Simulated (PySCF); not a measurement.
C3H4Cl2Ge (SMILES ClC1=[CH][Ge@H]([Cl])[CH2]1): properties at several levels of theory

```tsv
quantity	value	level	conditions
dipole moment	1.64 D	CAM-B3LYP/def2-TZVP, PySCF	[1]
dipole moment	1.53 D	PBE/def2-TZVP, PySCF	[1]
highest occupied level	-9.04 eV	CAM-B3LYP/def2-TZVP, PySCF	[1]
highest occupied level	-6.64 eV	PBE/def2-TZVP, PySCF	[1]
mean static polarisability	87.5 bohr³	CAM-B3LYP/def2-TZVP, PySCF	[1]
mean static polarisability	91.4 bohr³	PBE/def2-TZVP, PySCF	[1]
orbital gap	9.23 eV	CAM-B3LYP/def2-TZVP, PySCF	[1]
orbital gap	4.75 eV	PBE/def2-TZVP, PySCF	[1]
```

[1] gas phase, geometry PBE-D3(BJ)/def2-SVP.

Read each number with its level of theory.
